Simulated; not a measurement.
Input:

Input:
```yaml
crystal:
  lattice:
    - [3.2642758931, 0.0, 0.0]
    - [-1.6321379465, 2.8269458484, 0.0]
    - [0.0, 0.0, 3.2962537462]
  atoms:
    - { symbol: Ta, position: [0.6666666667, 0.3333333333, 0.0] }
    - { symbol: P, position: [0.0, 0.0, 0.5] }
kpoints:
  mp_grid: { grid: [14, 14, 12] }
basis: { xc_grid: 2 }
hamiltonian:
  xc: lda
  pseudopotentials: { paw: { folder: ./paw }, kind: paw }
scf:
  occupations: { method: gaussian, width: 0.05 }
relax:
  f_tol: 0.002
  max_steps: 60
  cell: { stress_tol: 0.015 }
output: { eigenvalues: true }
```

Output (shortened):

```
Pseudopotential: Ta, paw, valence charge 13
Pseudopotential: P, paw, valence charge 5
Functional definition: SPW92
Crystal: 2 atoms, lattice volume = 30.418 Å³
Basis set: ecut = 420 eV, 611 PW (Γ), exchange–correlation on 48×48×48 points (8 copies of the dense FFT grid, shifted against one another)
Bands: 13, of which v1, the nominal top of the filled ones, is band 9 counted from 1 (8 counted from 0)
Symmetry: 12 space group operations
Space group: P-6m2 (ITA 187), of the structure as read, at distance tolerance 3.1e-5 Å
k-points: 168 of 2352 (time reversal used)
SCF iter   1: F=—  HF=-10411.482755 eV  |F-HF|=—  |Δ(HF+E_count)|=         —  Δρ=3.20e-2  dr2=2.29e-1  ethr=3.10e-3  ⟨swp⟩=5.8  Hψ=13255  notcnv=0
preconditioner: auto → none
SCF iter   2: F=—  HF=-10411.432972 eV  |F-HF|=—  |Δ(HF+E_count)|=   4.98e-2  Δρ=2.03e-2  dr2=9.72e-2  ethr=1.27e-3  ⟨swp⟩=1.0  Hψ=3529  notcnv=0
SCF iter   3: F=—  HF=-10411.401893 eV  |F-HF|=—  |Δ(HF+E_count)|=   3.11e-2  Δρ=1.05e-3  dr2=1.68e-4  ethr=5.40e-4  ⟨swp⟩=2.2  Hψ=3560  notcnv=0  defer=2
SCF iter   4: F=—  HF=-10411.401812 eV  |F-HF|=—  |Δ(HF+E_count)|=   8.09e-5  Δρ=1.44e-4  dr2=7.09e-6  ethr=9.34e-7  ⟨swp⟩=2.6  Hψ=3649  notcnv=0  defer=2
SCF iter   5: F=—  HF=-10411.401810 eV  |F-HF|=—  |Δ(HF+E_count)|=   2.24e-6  Δρ=2.55e-5  dr2=9.64e-8  ethr=3.94e-8  ⟨swp⟩=2.0  Hψ=3021  notcnv=0  defer=2
SCF iter   6: F=-10411.401810 eV  HF=-10411.401810 eV  |F-HF|=1.30e-9  |Δ(HF+E_count)|=   1.12e-8  Δρ=3.00e-6  dr2=1.95e-9  ethr=5.36e-10  ⟨swp⟩=2.8  Hψ=8308  notcnv=0
the search or the solves at the SCF's close seem to have found levels that the self-consistency loop had missed (the run counts 2) …
SCF 1 converged in 6 iterations: F = -10411.401810 eV  dr2 = 1.95e-9
relax step   1: F+E_penalty+E_count = -10411.40180953 eV  Δ(F+E_penalty+E_count) = +0.000e0 eV  max|allowed force component| = 2.776e-17 eV/Å  Δτ_max = 0.0000 Å  P = +0.002 GPa  Ω = 30.418 Å³  (6 SCF iters, dr2 threshold 1.00e-7 eV, accepted)
Crystal: 2 atoms, lattice volume = 30.406 Å³
iter 1 solved again at ethr=3.87e-8 eV; its pass at ethr=3.10e-3 eV (dr2=6.97e-6 eV) is discarded
SCF iter   1: F=—  HF=-10411.401812 eV  |F-HF|=—  |Δ(HF+E_count)|=         —  Δρ=1.44e-4  dr2=8.70e-6  ethr=3.87e-8  ⟨swp⟩=2.1  Hψ=14766  notcnv=0
preconditioner: auto → none
SCF iter   2: F=—  HF=-10411.401809 eV  |F-HF|=—  |Δ(HF+E_count)|=   3.35e-6  Δρ=4.48e-5  dr2=4.82e-7  ethr=3.87e-8  ⟨swp⟩=2.0  Hψ=3032  notcnv=0
iter 3 did not close the SCF: its close was put off for the readings that it lacked (scf_convergence_deferred on its scf_iter line)
SCF iter   3: F=-10411.401809 eV  HF=-10411.401809 eV  |F-HF|=2.44e-9  |Δ(HF+E_count)|=   1.41e-7  Δρ=1.12e-5  dr2=1.72e-8  ethr=2.68e-9  ⟨swp⟩=2.4  Hψ=2930  notcnv=0
iter 4 did not close the SCF: its close was put off for the readings that it lacked (scf_convergence_deferred on its scf_iter line)
SCF iter   4: F=-10411.401809 eV  HF=-10411.401809 eV  |F-HF|=0.00e0  |Δ(HF+E_count)|=   1.36e-9  Δρ=7.65e-7  dr2=8.41e-11  ethr=9.55e-11  ⟨swp⟩=1.6  Hψ=2431  notcnv=0
iter 5 did not close the SCF: its close was put off for the readings that it lacked (scf_convergence_deferred on its scf_iter line)
SCF iter   5: F=-10411.401809 eV  HF=-10411.401809 eV  |F-HF|=1.82e-12  |Δ(HF+E_count)|=  7.28e-12  Δρ=1.13e-7  dr2=1.21e-12  ethr=1.00e-12  ⟨swp⟩=1.9  Hψ=2795  notcnv=0
SCF iter   6: F=-10411.401809 eV  HF=-10411.401809 eV  |F-HF|=1.82e-12  |Δ(HF+E_count)|=    0.00e0  Δρ=1.73e-8  dr2=4.71e-14  ethr=1.00e-12  ⟨swp⟩=1.0  Hψ=5041  notcnv=0
SCF 2 converged in 6 iterations: F = -10411.401809 eV  dr2 = 4.71e-14
relax step   2: F+E_penalty+E_count = -10411.40180859 eV  Δ(F+E_penalty+E_count) = +9.438e-7 eV  max|allowed force component| = 2.776e-17 eV/Å  Δτ_max = 0.0000 Å  P = +0.026 GPa  Ω = 30.406 Å³  energy of the carried Pulay correction = +1.867e-6 eV  (6 SCF …
Crystal: 2 atoms, lattice volume = 30.415 Å³
iter 1 solved again at ethr=1.10e-8 eV; its pass at ethr=3.10e-3 eV (dr2=1.97e-6 eV) is discarded
SCF iter   1: F=—  HF=-10411.401818 eV  |F-HF|=—  |Δ(HF+E_count)|=         —  Δρ=7.63e-5  dr2=2.44e-6  ethr=1.10e-8  ⟨swp⟩=2.1  Hψ=14767  notcnv=0
preconditioner: auto → none
SCF iter   2: F=—  HF=-10411.401817 eV  |F-HF|=—  |Δ(HF+E_count)|=   9.34e-7  Δρ=2.39e-5  dr2=1.37e-7  ethr=1.10e-8  ⟨swp⟩=2.0  Hψ=3032  notcnv=0
SCF iter   3: F=—  HF=-10411.401817 eV  |F-HF|=—  |Δ(HF+E_count)|=   3.91e-8  Δρ=6.01e-6  dr2=4.96e-9  ethr=7.59e-10  ⟨swp⟩=2.4  Hψ=2935  notcnv=0
SCF iter   4: F=—  HF=-10411.401817 eV  |F-HF|=—  |Δ(HF+E_count)|=  3.93e-10  Δρ=3.85e-7  dr2=2.08e-11  ethr=2.76e-11  ⟨swp⟩=1.7  Hψ=2460  notcnv=0
iter 5 did not close the SCF: its close was put off for the readings that it lacked (scf_convergence_deferred on its scf_iter line)
SCF iter   5: F=-10411.401817 eV  HF=-10411.401817 eV  |F-HF|=5.46e-12  |Δ(HF+E_count)|=  5.46e-12  Δρ=5.85e-8  dr2=3.17e-13  ethr=1.00e-12  ⟨swp⟩=1.2  Hψ=2264  notcnv=0
iter 6 did not close the SCF: its close was put off for the readings that it lacked (scf_convergence_deferred on its scf_iter line)
SCF iter   6: F=-10411.401817 eV  HF=-10411.401817 eV  |F-HF|=5.46e-12  |Δ(HF+E_count)|=  3.64e-12  Δρ=1.14e-8  dr2=3.20e-14  ethr=1.00e-12  ⟨swp⟩=1.0  Hψ=2184  notcnv=0
iter 7 did not close the SCF: its close was put off for the readings that it lacked (scf_convergence_deferred on its scf_iter line)
SCF iter   7: F=-10411.401817 eV  HF=-10411.401817 eV  |F-HF|=3.64e-12  |Δ(HF+E_count)|=  1.82e-12  Δρ=1.83e-9  dr2=1.32e-15  ethr=1.00e-12  ⟨swp⟩=1.0  Hψ=2184  notcnv=0
iter 8 did not close the SCF: its close was put off for the readings that it lacked (scf_convergence_deferred on its scf_iter line)
SCF iter   8: F=-10411.401817 eV  HF=-10411.401817 eV  |F-HF|=1.82e-12  |Δ(HF+E_count)|=  3.64e-12  Δρ=7.24e-10  dr2=1.86e-16  ethr=1.00e-12  ⟨swp⟩=1.0  Hψ=2184  notcnv=0
SCF iter   9: F=-10411.401817 eV  HF=-10411.401817 eV  |F-HF|=0.00e0  |Δ(HF+E_count)|=    0.00e0  Δρ=2.11e-10  dr2=2.27e-17  ethr=1.00e-12  ⟨swp⟩=2.1  Hψ=5838  notcnv=0
SCF 3 converged in 9 iterations: F = -10411.401817 eV  dr2 = 2.27e-17
relax step   3: F+E_penalty+E_count = -10411.40181735 eV  Δ(F+E_penalty+E_count) = -7.819e-6 eV  max|allowed force component| = 6.014e-17 eV/Å  Δτ_max = 0.0000 Å  P = -0.007 GPa  Ω = 30.415 Å³  energy of the carried Pulay correction = +4.297e-7 eV  (9 SCF iters, accepted)
Crystal: 2 atoms, lattice volume = 30.415 Å³
iter 1 solved again at ethr=1.40e-8 eV; its pass at ethr=3.10e-3 eV (dr2=2.53e-6 eV) is discarded
SCF iter   1: F=—  HF=-10411.401814 eV  |F-HF|=—  |Δ(HF+E_count)|=         —  Δρ=1.14e-6  dr2=4.55e-11  ethr=1.40e-8  ⟨swp⟩=3.2  Hψ=19743  notcnv=0
preconditioner: auto → none
SCF iter   2: F=—  HF=-10411.401815 eV  |F-HF|=—  |Δ(HF+E_count)|=   9.07e-7  Δρ=6.06e-7  dr2=1.68e-11  ethr=1.00e-12  ⟨swp⟩=3.1  Hψ=4492  notcnv=0
iter 3 did not close the SCF: its close was put off for the readings that it lacked (scf_convergence_deferred on its scf_iter line)
SCF iter   3: F=-10411.401815 eV  HF=-10411.401815 eV  |F-HF|=3.64e-12  |Δ(HF+E_count)|=  1.82e-12  Δρ=2.15e-7  dr2=1.47e-12  ethr=1.00e-12  ⟨swp⟩=1.0  Hψ=2184  notcnv=0
iter 4 did not close the SCF: its close was put off for the readings that it lacked (scf_convergence_deferred on its scf_iter line)
SCF iter   4: F=-10411.401815 eV  HF=-10411.401815 eV  |F-HF|=0.00e0  |Δ(HF+E_count)|=  7.28e-12  Δρ=2.06e-8  dr2=6.69e-14  ethr=1.00e-12  ⟨swp⟩=1.0  Hψ=2184  notcnv=0
iter 5 did not close the SCF: its close was put off for the readings that it lacked (scf_convergence_deferred on its scf_iter line)
SCF iter   5: F=-10411.401815 eV  HF=-10411.401815 eV  |F-HF|=0.00e0  |Δ(HF+E_count)|=  3.64e-12  Δρ=8.18e-9  dr2=1.18e-14  ethr=1.00e-12  ⟨swp⟩=1.0  Hψ=2184  notcnv=0
iter 6 did not close the SCF: its close was put off for the readings that it lacked (scf_convergence_deferred on its scf_iter line)
SCF iter   6: F=-10411.401815 eV  HF=-10411.401815 eV  |F-HF|=1.82e-12  |Δ(HF+E_count)|=  3.64e-12  Δρ=2.94e-9  dr2=1.46e-15  ethr=1.00e-12  ⟨swp⟩=1.0  Hψ=2184  notcnv=0
SCF iter   7: F=-10411.401815 eV  HF=-10411.401815 eV  |F-HF|=1.82e-12  |Δ(HF+E_count)|=  1.82e-12  Δρ=1.21e-9  dr2=2.86e-16  ethr=1.00e-12  ⟨swp⟩=2.0  Hψ=6427  notcnv=0
SCF 4 converged in 7 iterations: F = -10411.401815 eV  dr2 = 2.86e-16
relax step   4: F+E_penalty+E_count = -10411.40181524 eV  Δ(F+E_penalty+E_count) = +2.108e-6 eV  max|allowed force component| = 8.789e-17 eV/Å  Δτ_max = 0.0000 Å  P = -0.007 GPa  Ω = 30.415 Å³  stress off target by 9.27e-3 GPa  SCF on the basis re-selected at …
basis re-selected at this cell: Δ(F+E_penalty+E_count) = +2.108e-6 eV, ΔP = +0.000 GPa vs the last step
the relaxation is at rest under the 12 symmetry operations that the run kept from its start: a minimum is not shown …
SCF converged after 7 iterations
Stability not checked: this state was not tested for a lower state beside it, because too few of the mixer's solves of this state at the end of the SCF gave a …
Free energy (F): -10411.401815 eV
Harris-Foulkes:  -10411.401815 eV  (|F-HF|=1.82e-12)
Internal energy: -10411.401546 eV  (E = F + TS)
E sigma→0 (E₀):  -10411.401681 eV
Entropy (-TS):   -0.000269 eV (-0.134 meV/atom)
Fermi energy:    16.024931 eV
--- Per-component energies (eV) ---
  E_band       = -99.872928
  E_kinetic    = 468.065488
  E_local      = -685.843263  (includes V_loc(G=0)·N_el)
  E_nonlocal   = 27.618915
  E_hartree    = 252.859506
  E_xc         = -393.779822
  E_vxc        = -299.313065  (∫ρ·V_xc dr)
  E_paw        = -8587.243937  (= ΣΔE_a)
  E_vpaw       = -116.120116  (= ΣTr[D̂ρ^β])
  E_aug_tail   = 0.000100  (compensation charges beyond the density's cutoff)
  E_ewald      = -1493.454884
  E_core_change = 0.376349  (= ΣΔE_core)
  E_smearing   = -0.000269  (= −TS)
  E_closure    = 0.000000  (closes the sum)
  Σ components = -10411.401815   (vs F -10411.401815, Δ=0.00e0)
  [band-id]    e_kinetic+e_local+e_nonlocal+2·e_hartree+e_vxc+e_vpaw+e_augmentation_tail = -99.872928   (vs E_band -99.872928, Δ=-3.96e-7)
--- Forces (eV/Å), atoms counted from 1 ---
  atom   1  Ta     0.00000000     0.00000000     0.00000000
  atom   2  P      0.00000000     0.00000000     0.00000000
  max |Σ_I F_I| component: 2.68e-16 eV/Å
--- Stress (GPa, compression-positive) ---
       -0.006468       0.000000       0.000000
        0.000000      -0.006468       0.000000
        0.000000       0.000000      -0.009273
  P = ⅓ Tr σ = -0.0074 GPa (-0.074 kbar)
--- Band table (eV; the first three rows and the last of 168) ---
  k-point 0: bands = ["-51.5995", "-18.1371", "-17.9647", "-17.9647", "2.4590", "12.8177", "13.8248", "13.8248", "15.4679", "18.3468", "18.3468", "21.0445", "21.0445"]
  k-point 1: bands = ["-51.5989", "-18.1558", "-17.9631", "-17.9631", "2.5776", "12.5351", "13.8809", "13.8809", "15.5762", "17.9158", "17.9158", "21.4410", "21.4410"]
  k-point 2: bands = ["-51.5973", "-18.2065", "-17.9589", "-17.9589", "2.9230", "11.7559", "14.0399", "14.0399", "15.9726", "17.1309", "17.1309", "21.8028", "21.8028"]
  k-point 167: bands = ["-51.5702", "-18.3163", "-18.2229", "-18.1608", "5.8054", "10.0572", "11.0717", "13.3251", "15.6986", "19.2226", "20.1055", "21.3960", "21.9245"]
--- Relaxed structure (3 steps of the walk, 2 accepted, 1 SCFs on fresh bases) ---
  F+E_penalty+E_count = -10411.40181524 eV   max|allowed force component| = 8.789e-17 eV/Å   (the final SCF, on the basis selected at the relaxed cell)
  cell:  # Å, volume = 30.4148 Å³
    - [3.263373583552752, -2.8859628791564606e-11, 0.0]
    - [-1.631686791751383, 2.8261644254101723, 0.0]
    - [0.0, 0.0, 3.2977698767005226]
  atoms:
    - { symbol: Ta, position: [0.6666666666666665, 0.33333333333333326, 0.0] }
    - { symbol: P, position: [-2.775557561562891e-17, -1.5854925788737628e-44, 0.5] }
```

Cost: around 27 core-seconds (rough) on shared cores.

The workflow started from a Materials Project entry (that database holds measured and hypothetical structures alike); the Crystallography Open Database copy checked does not list it. COD files the formula under space group No. 141. Its standing as an ambient phase is unchecked. The cell was relaxed with LDA under the symmetry of its start; its stability against distortions is not shown here. The run is not spin-polarised. Scalar-relativistic: spin–orbit coupling is off unless named, which matters more the heavier the elements.

Potentials: the earlier of the program's two PAW sets. The files were generated under PBE; for other functionals the program regenerates the frozen cores, and for LDA and PBEsol the local potential too.

The program is a plane-wave DFT code.
